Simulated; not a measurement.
A scan (energy against volume; even scaling of the relaxed cell, symmetry kept) gave these values. Calculation: PBE (plane waves to 420 eV, PAW, scalar-relativistic).

| Property | Result |
|---|---|
| Bulk modulus at fixed cell shape B₀ (third-order Birch-Murnaghan fit) | 86.3 GPa |
| Pressure derivative B₀′ (fit) | 4.4 |
| Equilibrium volume of the fit | 19.48 Å³/atom |

Task: Of these crystals, all scanned alike, which one is it?
A. Y₃Al₃NiGe₂ (space group P-62m)
B. SrTl₂ (space group P6_3/mmc)
C. Cd (hcp, Mg type)
D. LaReN₃ (space group R-3c)

Result: A, Y₃Al₃NiGe₂ (space group P-62m). The others have, for the bulk modulus at fixed cell shape: SrTl2 27.6 GPa, LaReN3 252 GPa, Cd 44.2 GPa

All were relaxed with their symmetry unable to fall. LaReN3 is run without spin polarisation. Spin-orbit coupling is left out. The relaxed volume of Cd is well above the measured one; the method has no dispersion term. This structure of LaReN3 comes from the Materials Project and wasn't matched to a measured cell, so whether it has been observed is unchecked. Y3Al3NiGe2 is run without spin polarisation. With the shape held, the modulus is that of even scaling; a crystal free to change shape is softer.

(A scan under strain: stresses follow from slopes of the energy per volume, elastic moduli from its curvatures.)
